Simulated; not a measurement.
Relaxed HgS (cinnabar type, space group P3_221):

```
CELL_PARAMETERS angstrom
      4.46492     0.00000     0.00000
     -2.23246     3.86673     0.00000
      0.00000     0.00000     9.75823
ATOMIC_POSITIONS crystal
  Hg 0.76921 0.00000 0.66667
  Hg 0.00000 0.76921 0.33333
  Hg 0.23079 0.23079 0.00000
  S  0.44688 0.00000 0.16667
  S  0.00000 0.44688 0.83333
  S  0.55312 0.55312 0.50000
```

In each cell atom 4 (S, nearest neighbour Hg at 2.373 Å; its periodic images, 4.5 Å or more away, move with it) moves by s·(-0.624, 0.376, -0.685) (towards the nearest neighbour), the rest being held.

These are PBE (plane waves to 420 eV, PAW, scalar-relativistic) values and carry that method's errors. k mesh 7×7×3 (Γ-centred), Fermi-Dirac smearing 0.05 eV. E stands for the smeared free energy. HgS was relaxed with its symmetry unable to fall. Spin-orbit coupling is left out, though Hg is heavy. The relaxed volume of HgS is well above the measured one; the method has no dispersion term. ΔE is measured from the undisplaced structure.

```csv
s (Å),ΔE (meV/cell)
-0.240,220
-0.192,150
-0.144,89
-0.096,42
-0.048,11
0.000,0
0.048,13
0.096,55
0.144,133
0.192,253
0.240,withheld
```

Q: Fit a polynomial form (powers 2, 3, 4) to the given rows and predict ΔE at s = 0.240.

A: Least squares on the 10 given rows: ΔE = (5238)·s² + (7317)·s³ + (5925)·s⁴, in meV/cell with s in Å; root-mean-square residual 0.3 meV/cell. At 0.240 the fit gives 423 meV/cell; the calculation gives 425 meV/cell, so the extrapolation is off by -2 (-0.5 %). The quadratic term alone would give 302 meV/cell.

(A displaced cell: forces are minus the slopes of the energy, force constants its curvatures, and phonons follow from these.)
